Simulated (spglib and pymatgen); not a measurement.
A powder of ScAs is cubic.

Simulated powder pattern, Ag Kα, λ = 0.560885 Å (kinematic, ideal powder, no thermal factors, no anomalous dispersion; the 18 strongest lines at most, above 1 %, up to 2θ = 30°):

| 2θ (°) | I/Imax (%) |
|---|---|
| 10.17 | 13 |
| 11.74 | 100 |
| 16.64 | 77 |
| 19.54 | 8.3 |
| 20.41 | 28 |
| 23.61 | 13 |
| 25.77 | 4.0 |
| 26.45 | 36 |
| 29.03 | 26 |

Problem. What lattice and cell parameters give these lines?

Solution. With 1/d² = (h² + k² + l²)/a², the values of sin²θ stand in the ratios 3 : 4 : 8 : 11 : 12 : 16 : 19 : 20 : 24. Centring F, a = 5.482 Å, b = 5.482 Å, c = 5.482 Å, α = 90.00°, β = 90.00°, γ = 90.00°. Lines: 10.17° (111), 11.74° (200), 16.64° (220), 19.54° (311), 20.41° (222), 23.61° (400), 25.77° (331), 26.45° (420), 29.03° (422). The structure behind the pattern has space group Fm-3m (No. 225); the lines alone need not fix it.

Structure: Materials Project mp-2052, relaxed with DFT. Worked out with spglib and pymatgen to 0.01 Å.
